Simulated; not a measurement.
Values for one crystal, relaxed and computed with DFT-r²SCAN with PAW potentials; other levels are named.

- Volume per atom: 8.32 Å³
- Electronic character: metallic (no gap)
- Formation energy from the elements (no fitted shifts): -225 meV/atom
- Density of states at the Fermi level: 0.09 states/eV per atom (mean over ±0.08 eV)

### Question
Which compound is it?
A) CdAg3, I4/mmm (Cd on 2a, Ag on 4d, Ag on 2b)
B) HfBe5, P6/mmm (Hf on 1a, Be on 2c, Be on 3g)
C) YTl, CsCl type
D) Be3Co, I4/mmm (Be on 4d, Be on 2b, Co on 2a)

### Answer
D, Be3Co, I4/mmm (Be on 4d, Be on 2b, Co on 2a)

The first step of the workflow began from a Materials Project structure, measured or hypothetical; the Crystallography Open Database copy checked does not list it. With Be and Co taken as one species the cell has the higher symmetry I4/mmm, so it may be an ordered model of a mixed-site phase. Whether it is the stable phase at ambient conditions was not checked. The r²SCAN relaxation kept the symmetry of its start; whether a distortion lowers the energy is not shown. Magnetic state: ferromagnetic, chosen from 2 collinear starts compared on coarse meshes (ties went to the first, and starts can fall back to one state), not a proven ground state. Other orbital occupations within this spin state were not tried. The references are the lowest solids computed at this level, not always the standard phases.

Potentials: the later of the program's two PAW sets.
